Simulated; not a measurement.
NbP:
```
NbP
1.0
    3.31312     0.00000     0.00000
   -1.65656     2.86924     0.00000
    0.00000     0.00000     3.30682
Nb P
1 1
Cartesian
  0.00000   0.00000   0.00000
  1.65656   0.95641   1.65341
```

Relaxed with HSE06. Special points in fractions of this cell's reciprocal vectors: Γ (0.000, 0.000, 0.000); M (0.500, 0.000, 0.000); K (0.333, 0.333, 0.000); A (0.000, 0.000, 0.500); L (0.500, 0.000, 0.500); H (0.333, 0.333, 0.500).

Problem. List the band energies nearest the Fermi level at these points for the unnamed program at the HSE06 level (PAW).

Solution. In eV from the Fermi level; about four levels below and three above (degenerate sets whole), none deeper than 8.9 eV; points with the same levels are listed once.

```csv
k,below,above
Γ,-3.38 -2.65 -2.65 -0.53,2.16 2.16 5.28 5.28
M,-7.08 -3.48 -2.92 -0.83,1.31 3.69 4.35
K,-6.28 -4.95 -3.31 -0.05,1.18 2.24 2.30
A,-1.87 -1.87 -0.38 -0.38,3.08 4.00 4.00
L,-5.88 -5.06 -3.89 -0.46,3.48 3.97 4.84
H,-6.58 -5.41 -2.97 -0.46,3.56 5.11 5.60
```

Space group P-6m2. A made-up cell: these elements were put on the sites of a structure type; neither database checked (COD, Materials Project) lists it. COD files the formula under space group No. 141, so this cell is another polymorph or a model. Whether it is the stable phase at ambient conditions was not checked. The HSE06 relaxation kept the symmetry of its start; its stability against distortions is not shown here. No spin polarisation was allowed. The hybrid run found no gap, on a coarse k-mesh. Scalar-relativistic: spin–orbit coupling is off unless named, which matters more the heavier the elements.

Potentials: the later of the program's two PAW sets.
